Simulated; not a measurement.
LiF (rock salt, Fm-3m) under volume change, DFT-r²SCAN with PAW potentials, scaled uniformly.

```
V (Å³/atom)  E − E(relaxed) (meV/atom)  P (GPa)  gap on the k-mesh (eV)
-----------  -------------------------  -------  ----------------------
7.227                             18.3     8.91                   11.29
7.465                              [?]      [?]                     [?]
7.703                              1.8     2.51                   10.63
7.942                              0.0     0.00                   10.33
8.180                              1.6    -2.15                   10.05
8.418                              6.2    -3.99                    9.79
8.656                              [?]      [?]                     [?]
```

Question: Complete the blanks.

Answer: 
- 7.465, E − E(relaxed) (meV/atom): 7.7
- 7.465, P (GPa): 5.46
- 7.465, gap on the k-mesh (eV): 10.95
- 8.656, E − E(relaxed) (meV/atom): 13.4
- 8.656, P (GPa): -5.56
- 8.656, gap on the k-mesh (eV): 9.54

Question: What does a third-order Birch–Murnaghan fit give for V₀, B₀ and B′?

Answer: V₀ = 7.94 Å³/atom, B₀ = 77.4 GPa, B′ = 4.2.

Question: How does the gap respond to pressure near equilibrium?

Answer: dE_g/d ln V ≈ -9.7 eV, so dE_g/dP = −(dE_g/d ln V)/B₀ ≈ 120 meV/GPa (for the gap sampled on this mesh).

Symmetry was held in the r²SCAN relaxation.

Potentials: the later of the program's two PAW sets.
